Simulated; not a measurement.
A run. Input:

Input:
```yaml
crystal:
  lattice:
    - [3.1516095888, 0.0, 0.0]
    - [0.0, 3.1516095888, 0.0]
    - [0.0, 0.0, 4.4204634283]
  atoms:
    - { symbol: Zr, position: [0.0, 0.0, 0.0] }
    - { symbol: In, position: [0.5, 0.5, 0.5] }
kpoints:
  mp_grid: { grid: [13, 13, 9] }
  band_path:
    path:
      - [[0.0, 0.0, 0.0], [0.0, 0.5, 0.0], [0.5, 0.5, 0.0], [0.0, 0.0, 0.0], [0.0, 0.0, 0.5], [0.0, 0.5, 0.5], [0.5, 0.5, 0.5], [0.0, 0.0, 0.5]]  # Γ-X-M-Γ-Z-R-A-Z
      - [[0.0, 0.5, 0.0], [0.0, 0.5, 0.5]]  # X-R
      - [[0.5, 0.5, 0.0], [0.5, 0.5, 0.5]]  # M-A
    npoints: 12
hamiltonian:
  xc: r2scan
  pseudopotentials: { kind: paw }
scf:
  n_extra_bands: 8
  convergence: { dr2_threshold: 0.0000000001 }
  occupations: { method: gaussian, width: 0.1 }
checkpoint: { write: metal.run }
output:
  forces: true
  stress: true
  eigenvalues: true
  cutoff_correction: 700 eV
  dos:
    e_range: [-15.0, 12.0]
    de: 0.05
    nscf_kmesh: { grid: [20, 20, 14] }
    projected: { site_lists: { cell: [In, Zr] } }
```

Output (shortened):

```
Pseudopotential: Zr, paw, valence charge 12
Pseudopotential: In, paw, valence charge 13
Functional definition: r2SCAN
Crystal: 2 atoms, lattice volume = 43.907 Å³
Basis set: ecut = 500 eV, 1093 PW (Γ), exchange–correlation on 96×96×144 points (64 copies of the dense FFT grid, shifted against one another)
Bands: 21, of which v1, the nominal top of the filled ones, is band 13 counted from 1 (12 counted from 0)
Symmetry: 16 space group operations
Space group: P4/mmm (ITA 123), of the structure as read, at distance tolerance 3.5e-5 Å
k-points: 140 of 1521
SCF iter   1: F=—  HF=-9807.691859 eV  |F-HF|=—  |Δ(HF+E_count)|=         —  Δρ=7.67e-3  dr2=2.40e-2  dr2_τ=1.41e-2  ethr=1.77e-3  ⟨swp⟩=5.2  Hψ=15084  notcnv=0  defer=73
preconditioner: auto → Kerker (q_TF=auto, 2.484 Å⁻¹)
SCF iter   2: F=—  HF=-9807.722495 eV  |F-HF|=—  |Δ(HF+E_count)|=   3.06e-2  Δρ=4.15e-3  dr2=7.40e-3  dr2_τ=2.75e-4  ethr=9.61e-5  ⟨swp⟩=2.1  Hψ=6511  notcnv=0  defer=465
SCF iter   3: F=—  HF=-9807.721775 eV  |F-HF|=—  |Δ(HF+E_count)|=   7.20e-4  Δρ=8.20e-4  dr2=4.31e-4  dr2_τ=3.37e-5  ethr=2.96e-5  ⟨swp⟩=2.8  Hψ=4119  notcnv=0  defer=465
SCF iter   4: F=—  HF=-9807.721848 eV  |F-HF|=—  |Δ(HF+E_count)|=   7.27e-5  Δρ=2.79e-4  dr2=6.88e-5  dr2_τ=1.41e-6  ethr=1.72e-6  ⟨swp⟩=2.7  Hψ=3973  notcnv=0  defer=465
SCF iter   5: F=—  HF=-9807.721844 eV  |F-HF|=—  |Δ(HF+E_count)|=   3.72e-6  Δρ=5.92e-5  dr2=1.36e-6  dr2_τ=8.83e-8  ethr=2.75e-7  ⟨swp⟩=2.0  Hψ=3006  notcnv=0  defer=465
SCF iter   6: F=—  HF=-9807.721846 eV  |F-HF|=—  |Δ(HF+E_count)|=   1.50e-6  Δρ=2.11e-5  dr2=1.78e-7  dr2_τ=5.69e-9  ethr=5.42e-9  ⟨swp⟩=2.9  Hψ=4205  notcnv=0  defer=465
SCF iter   7: F=—  HF=-9807.721846 eV  |F-HF|=—  |Δ(HF+E_count)|=   2.09e-7  Δρ=4.12e-6  dr2=7.09e-9  dr2_τ=4.83e-10  ethr=7.14e-10  ⟨swp⟩=2.2  Hψ=4076  notcnv=0  defer=465
SCF iter   8: F=—  HF=-9807.721846 eV  |F-HF|=—  |Δ(HF+E_count)|=   1.00e-8  Δρ=1.41e-6  dr2=8.52e-10  dr2_τ=1.71e-11  ethr=2.84e-11  ⟨swp⟩=2.3  Hψ=3909  notcnv=0  defer=465
SCF iter   9: F=-9807.721846 eV  HF=-9807.721846 eV  |F-HF|=2.00e-11  |Δ(HF+E_count)|=  6.62e-10  Δρ=2.98e-7  dr2=4.31e-11  dr2_τ=1.21e-12  ethr=1.00e-12  ⟨swp⟩=7.8  Hψ=14808  notcnv=0
SCF 1 converged in 9 iterations: F = -9807.721846 eV  dr2 = 4.31e-11
NSCF: frozen V_eff on 111 k-points
NSCF: frozen V_eff on 528 k-points
SCF converged after 9 iterations
Free energy (F): -9807.721846 eV
Harris-Foulkes:  -9807.721846 eV  (|F-HF|=2.00e-11)
Internal energy: -9807.713163 eV  (E = F + TS)
E sigma→0 (E₀):  -9807.717505 eV
Entropy (-TS):   -0.008683 eV (-4.341 meV/atom)
Estimated correction to a cutoff of 700 eV: -0.002991 eV
Fermi energy:    13.755816 eV
--- Per-component energies (eV) ---
  E_band       = -94.000649
  E_kinetic    = 576.501834
  E_local      = -1568.336359  (includes V_loc(G=0)·N_el)
  E_nonlocal   = 446.512985
  E_hartree    = 571.841210
  E_xc         = -357.475907
  E_vxc        = -319.329530  (∫ρ·V_xc dr)
  E_paw        = -7154.888492  (= ΣΔE_a)
  E_vpaw       = -393.143571  (= ΣTr[D̂ρ^β])
  E_aug_tail   = 0.000018  (compensation charges beyond the density's cutoff)
  E_vtau       = 20.111642  (kinetic-family band-sum trace: ∫τ·v_τ [+ j·A + Jᵃ·Aᵃ] dr)
  E_ewald      = -2322.669255
  E_core_change = 0.800804  (= ΣΔE_core)
  E_smearing   = -0.008683  (= −TS)
  E_closure    =  0.000000  (closes the sum)
  Σ components = -9807.721846   (vs F -9807.721846, Δ=0.00e0)
  [band-id]    e_kinetic+e_local+e_nonlocal+2·e_hartree+e_vxc+e_vpaw+e_augmentation_tail+e_vtau = -94.000562   (vs E_band -94.000649, Δ=8.65e-5)
--- Forces (eV/Å), atoms counted from 1 ---
  atom   1  Zr     0.00000000     0.00000000     0.00000000
  atom   2  In     0.00000000     0.00000000     0.00000000
  max |Σ_I F_I| component: 0.0 eV/Å
--- Stress (GPa, compression-positive) ---
        0.000208       0.000000       0.000000
        0.000000       0.000208       0.000000
        0.000000       0.000000      -0.001408
  P = ⅓ Tr σ = -0.0003 GPa (-0.003 kbar)
--- Band table (eV; the first three rows and the last of 140) ---
  k-point 0: bands = ["-36.8356", "-14.3462", "-13.7926", "-13.7926", "-1.4677", "-1.2051", "-0.9665", "-0.9665", "-0.8933", "4.4026", "12.0172", "12.5349", "13.4845", "16.8588", "16.8588", "18.4684", "20.5416", "20.5416", "21.1301", "25.5592", "25.9156"]
  k-point 1: bands = ["-36.8355", "-14.3505", "-13.7927", "-13.7927", "-1.4669", "-1.1999", "-0.9648", "-0.9648", "-0.8932", "4.5200", "11.4829", "12.5329", "13.7588", "16.6734", "16.6734", "18.4651", "20.9112", "20.9112", "21.5653", "24.7472", "26.7712"]
  k-point 2: bands = ["-36.8352", "-14.3612", "-13.7930", "-13.7930", "-1.4650", "-1.1866", "-0.9604", "-0.9604", "-0.8928", "4.8561", "10.4569", "12.5277", "14.1351", "16.2946", "16.2946", "18.4569", "21.8327", "21.8327", "22.6547", "24.0067", "25.9814"]
  k-point 139: bands = ["-36.7121", "-14.3475", "-14.3467", "-14.2207", "-1.3132", "-1.1455", "-1.1437", "-0.8517", "-0.6827", "10.5601", "10.8518", "11.0300", "13.5477", "16.2600", "17.9377", "18.2395", "18.5574", "19.6700", "20.2504", "20.5457", "23.4884"]
```

Cost: very roughly 50 core-seconds on shared cores.

The workflow started from a Materials Project entry (that database holds measured and hypothetical structures alike); the Crystallography Open Database copy checked does not list it. With Zr and In taken as one species the cell very nearly has the higher symmetry Fm-3m, so it may be an ordered model of a mixed-site phase. Whether it is the stable phase at ambient conditions was not checked. The r²SCAN relaxation kept the symmetry of its start; its stability against distortions is not shown here. No spin polarisation was allowed. Scalar-relativistic: spin–orbit coupling is off unless named, which matters more the heavier the elements.

Potentials: the later of the program's two PAW sets.

The program is a plane-wave DFT code.
